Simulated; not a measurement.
# One compound in many structure types

A comparison from first-principles data. Relaxing one composition in several structure types shows which are competitive, which pressure would favour, and how volume and gap change with structure.

The reference row is SiC, 6H polytype. The reference is the lowest phase computed, which need not be the stable form in nature.

Where the numbers come from: energy: PBE, total energy at 0 K with the change to a 700 eV cutoff added (comparable within one formula alone); volume per atom: PBE, relaxed cell; gap: PBE; bulk modulus: PBE, equation-of-state fit.

Definitions used: ΔE = E − E_ref; ΔV = V − V_ref; temperature scale ΔE/k_B = 11.605 K/meV × ΔE.

```csv
crystal,E (eV/atom),V (Å³/atom),gap (eV),B₀ (GPa),ΔE (meV/atom),ΔV (Å³/atom),ΔE/k_B (K)
"SiC, cinnabar type, P6₂22",−443.017,9.70,0.87,219,565.0,−0.80,6600
"SiC, 6H polytype, reference",−443.582,10.50,2.02,213,0.0,0.00,0
"SiC, NiAs type",−442.800,8.48,0.00,247,782.0,−2.02,9100
"SiC, rock salt",−442.844,8.34,0.00,244,738.0,−2.16,8600
```

Started from generated or typed cells: SiC, cinnabar type, P6₂22; SiC, NiAs type; SiC, rock salt. The first two are hypothetical here, and P6₂22 is a higher symmetry than that of cinnabar itself (P3₁21 or P3₂21). Known as a mineral (moissanite): SiC, 6H polytype. Known as high-pressure phases, here at zero pressure: SiC, rock salt. No gap (0.00) means none at this level, which can close a small real gap. Spin–orbit coupling is left out unless named.

For SiC, NiAs type, step by step:

- ΔE = 1000 × (−442.800 − (−443.582)) = 782.0 meV/atom
- ΔV = 8.48 − 10.50 = −2.02 Å³/atom
- ΔE/k_B: 11.605 × 782.0 = 9100 K

In order of ΔE, lowest first: SiC, 6H polytype (0.0 ± 5.0), SiC, cinnabar type, P6₂22 (565.0 ± 5.0), SiC, rock salt (738.0 ± 5.0), SiC, NiAs type (782.0 ± 5.0). The ± follows from allowances picked for this note (energy 0.004 eV/atom, 3 meV/atom on the figure itself), carried to first order and added in quadrature, each row's own inputs moving alone; ≈ joins neighbours closer than their two ± added in quadrature.

Denser than the reference, so favoured by pressure; with fixed volumes the enthalpies cross at P ≈ 0.1602 ΔE/|ΔV|: SiC, rock salt 0.1602 × 738.0/2.16 = 55 GPa, SiC, NiAs type 0.1602 × 782.0/2.02 = 62 GPa, SiC, cinnabar type, P6₂22 0.1602 × 565.0/0.80 = 110 GPa. Each is against the reference alone, so another phase may come first, and differences in compressibility move them.

Vibrational free energy is left out, and phases that were not computed could lie lower. Rows are a sample of the computed phases of this formula. Limits of the draw: a spread of over 30 meV/atom, none over 0.9 eV/atom above the reference, within 8 meV/atom of the lowest or within 3 meV/atom of a neighbour. As a rule kept out of such tables: 4f compounds, open-shell compounds run without a Hubbard term, cells found unstable in the tests at hand, cells close to a higher symmetry, and runs set to a pressure or over 12 % in volume from the crystal's fullest run.
